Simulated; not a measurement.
Values for one crystal, relaxed and computed with r²SCAN (plane waves, PAW); other levels are named.

- Volume per atom = 24.64 Å³
- Electronic character = metallic (no gap)
- Elastic constants (relaxed ions, GPa) = C11 = 91.8, C12 = 10.1, C44 = -37.6
- Gap with spin–orbit coupling = none (metallic)
- Bulk modulus (Birch–Murnaghan fit) = 37.4 GPa
- Density of states at the Fermi level = 0.14 states/eV per atom (mean over ±0.08 eV)
- Pressure derivative B′ = 3.9

Question: Which of these materials gives this?
A. SiRu, CsCl type
B. InP, CsCl type
C. CuI, CsCl type
D. Cu3Sb, P6/mmm (Sb on 1a, Cu on 1b, Cu on 2c)

Answer: C, CuI, CsCl type

Space group Pm-3m (CsCl type). The start of the workflow was typed in or built on a structure type; neither database checked (COD, Materials Project) lists it. It is not the phase usual at ambient conditions (space group No. 216). The cell was relaxed with r²SCAN under the symmetry of its start. At this level the phase is mechanically unstable. The workflow began spin-polarised and lost its moments. Its formation energy is also positive at this level. With C44 negative, the cell isn't even metastable: a shear lowers its energy. As this level gives no gap, shear constants depend on the k-mesh and smearing (Fermi–Dirac, 0.1 eV here). Spin–orbit coupling is left out wherever it is not named.

Potentials: the earlier of the program's two PAW sets. The files were generated under PBE; for other functionals the program regenerates the frozen cores, and for LDA and PBEsol the local potential too.
